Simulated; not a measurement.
CuI:
```yaml
crystal:
  lattice:
    - [0.00000, 2.93101, 2.93101]
    - [2.93101, 0.00000, 2.93101]
    - [2.93101, 2.93101, 0.00000]
  atoms:
    - { symbol: I, position: [0.75000, 0.75000, 0.75000] }
    - { symbol: Cu, position: [0.00000, 0.00000, 0.00000] }
```

x, y and z are the axes in which the lattice vectors are written.

**Question.** Give the high-frequency dielectric tensor and the Born effective charge tensors of the independent atoms from DFPT, the unnamed program at the LDA level (PAW).

**Answer.** 
ε∞:
```
6.83  0.00  0.00
0.00  6.83  0.00
0.00  0.00  6.83
```
Z* of atom 1 (I), rows: field, columns: displacement, in e:
```
-0.96   0.00   0.00
 0.00  -0.96   0.00
 0.00   0.00  -0.96
```
Z* of atom 2 (Cu), rows: field, columns: displacement, in e:
```
0.96  0.00  0.00
0.00  0.96  0.00
0.00  0.00  0.96
```

Space group F-43m (zinc blende). The LDA relaxation kept the symmetry of its start; phonons on a q-mesh show no instability. No spin polarisation was allowed. The volume moved by -17 % from the start of the relaxation. Scalar-relativistic: spin–orbit coupling is off unless named, which matters more the heavier the elements.

Potentials: the later of the program's two PAW sets.
